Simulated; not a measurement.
SiB2Mo2:
```
CELL_PARAMETERS angstrom
      1.52736    -5.52813     0.00000
      1.52736     5.52813     0.00000
      0.00000     0.00000     3.13468
ATOMIC_POSITIONS crystal
  Si 0.00000 0.00000 0.00000
  Mo 0.36340 0.63660 0.50000
  Mo 0.63660 0.36340 0.50000
  B  0.20629 0.79371 0.00000
  B  0.79371 0.20629 0.00000
```

Relaxed with r²SCAN.

Question: Map the electron localisation function on the plane through (0.000, 0.000, 0.000) spanned by u = [0, 0, 1] and v = [1, -1, 0] in lattice vectors, from the unnamed program at the r²SCAN level (PAW).

Answer: x is the fraction of u, y of v (the angle between them is 90°; rows are the nearest grid lines); atoms in the plane: Si at (0.00, 0.00), Mo at (0.50, 0.36), Mo at (0.50, 0.64), B at (0.00, 0.21), B at (0.00, 0.79).
```
|#+-=*#*===*#*=-+#|
|==*#%#*+=+*#%#*==|
|##%%%#*+=+*#%%%##|
|%%%##*+===+*##%%%|
|.:+%@#*===*#@%+:.|
|  -#%#+=-=+#%#-  |
|-=*##+-:.:-+##*=-|
|*+=--=#%%%#=--=+*|
|-:.:*@@#+#@@*:.:-|
|=-::+%@@@@@%+::-=|
|==-:-+#%%%#+-:-==|
|======-----======|
|======-----======|
|==-:-+#%%%#+-:-==|
|=-::+%@@@@@%+::-=|
|-:.:*@@#+#@@*:.:-|
|*+=--=#%%%#=--=+*|
|-=*##+-:.:-+##*=-|
|  -#%#+=-=+#%#-  |
|.:+%@#*===*#@%+:.|
|%%%##*+===+*##%%%|
|##%%%#*+=+*#%%%##|
|==*#%#*+=+*#%#*==|
|#+-=*#*===*#*=-+#|
```
Scale: ten equal steps from 0.009 (start of ' ') to 0.734 (end of '@'), in the order ' .:-=+*#%@'; x runs from 0.000 to 1.00, y from 0.000 (bottom) to 1.00 (top).

The density is the valence pseudo-density with augmentation charge, so density and ELF within about 1 Å of a nucleus are not all-electron values.

Space group Cmmm. The start of the workflow was typed in or built on a structure type; neither database checked (COD, Materials Project) lists it. Whether it is the stable phase at ambient conditions was not checked. The cell was relaxed with r²SCAN under the symmetry of its start; whether a distortion lowers the energy is not shown. The run is not spin-polarised.

Potentials: the earlier of the program's two PAW sets. The files were generated under PBE; for other functionals the program regenerates the frozen cores, and for LDA and PBEsol the local potential too.
